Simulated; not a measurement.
YN:
```xyz
2
Lattice="0.0000 2.4530 2.4530 2.4530 0.0000 2.4530 2.4530 2.4530 0.0000" Properties=species:S:1:pos:R:3 pbc="T T T"
Y      2.4530     2.4530     2.4530
N      0.0000     0.0000     0.0000
```

Relaxed with PBE. Special points in fractions of this cell's reciprocal vectors: Γ (0.000, 0.000, 0.000); X (0.500, 0.000, 0.500); U (0.625, 0.250, 0.625); K (0.375, 0.375, 0.750); L (0.500, 0.500, 0.500); W (0.500, 0.250, 0.750).

**Question.** List the band energies nearest the valence-band maximum at these points for PBE in a plane-wave PAW code.

**Answer.** In eV from the valence-band maximum; about four levels below and three above (degenerate sets whole), none deeper than 8.9 eV; points with the same levels are listed once.

| k | below | above |
|---|---|---|
| Γ | 0.00 0.00 0.00 | 3.13 3.13 3.13 |
| X | -1.52 -0.40 -0.40 | 0.21 6.79 7.12 |
| U | -2.18 -1.60 -1.30 | 2.45 6.21 6.98 |
| L | -4.03 -2.22 -2.22 | 5.64 6.31 6.31 |
| W | -2.13 -1.55 -1.55 | 3.98 3.98 7.21 |

Space group Fm-3m (rock salt). Symmetry was held in the PBE relaxation. The run is not spin-polarised. Scalar-relativistic: spin–orbit coupling is off unless named, which matters more the heavier the elements.

Potentials: the later of the program's two PAW sets.
